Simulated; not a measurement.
NaYS$_{2}$:
```yaml
crystal:
  lattice:
    - [1.98778, 1.14765, 6.61950]
    - [-1.98778, 1.14765, 6.61950]
    - [0.00000, -2.29529, 6.61950]
  atoms:
    - { symbol: Na, position: [0.00000, 0.00000, 0.00000] }
    - { symbol: Y, position: [0.50000, 0.50000, 0.50000] }
    - { symbol: S, position: [0.24282, 0.24282, 0.24282] }
    - { symbol: S, position: [0.75718, 0.75718, 0.75718] }
```

r²SCAN in a plane-wave PAW code gives a gap of 2.71 eV without spin–orbit coupling, maximum at Γ, minimum at F.

Problem. What happens when spin–orbit coupling is switched on?

Solution. The gap decreases by 0.04 eV, to 2.67 eV; maximum at Γ, minimum at F.

Problem. Give the electron effective mass with spin–orbit coupling.

Solution. 0.35, 0.50, 1.8 mₑ (principal values).

Problem. Give the hole effective mass with spin–orbit coupling.

Solution. 0.42, 0.42, 3.1 mₑ (principal values).

Space group R-3m. The workflow started from a Materials Project entry (that database holds measured and hypothetical structures alike); the Crystallography Open Database files this formula in space group No. 166, but the cells were not matched. Whether it is the stable phase at ambient conditions was not checked. The cell was relaxed with r²SCAN under the symmetry of its start; whether a distortion lowers the energy is not shown. The run is not spin-polarised.

Potentials: the later of the program's two PAW sets.
